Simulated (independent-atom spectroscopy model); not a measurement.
**X-ray reflectivity of LiNbO₃ / Ir / SiO₂**

Model calculation of the specular X-ray reflectivity by Parratt recursion with Névot-Croce roughness and Henke factors; no beam divergence or background; θ is the grazing angle of incidence, not 2θ. Photon energy 8047.8 eV; layers from the top.

| layer | density (g/cm³) | thickness (nm) | roughness of its top (nm) |
| --- | --- | --- | --- |
| LiNbO₃ | 4.07 | 3.93 | 0.44 |
| Ir | 20.41 | 7.94 | 0.91 |
| SiO₂ | 2.2 | substrate | 0.66 |

```csv
θ (°),log₁₀ R
0.1,-0.01
0.15,-0.02
0.2,-0.03
0.25,-0.04
0.3,-0.05
0.35,-0.07
0.4,-0.09
0.45,-0.14
0.5,-0.21
0.55,-0.35
0.6,-0.57
0.65,-0.90
0.7,-1.36
0.75,-2.02
0.8,-3.44
0.85,-2.77
0.9,-2.22
0.95,-2.04
1,-2.02
1.05,-2.14
1.1,-2.38
1.15,-2.81
1.2,-3.62
1.25,-4.68
1.3,-3.47
1.35,-3.19
1.4,-3.16
1.45,-3.28
1.5,-3.55
1.55,-3.97
1.6,-4.39
1.65,-4.35
1.7,-4.20
1.75,-4.21
1.8,-4.40
1.85,-4.81
1.9,-5.50
1.95,-5.26
2,-4.83
2.05,-4.67
```

The reflectivity stays below one half from 0.55° on. Away from its ends the grid shows 4 minima deeper than 0.02 in log₁₀ R, and log₁₀ R is -4.7 at 2.05°.
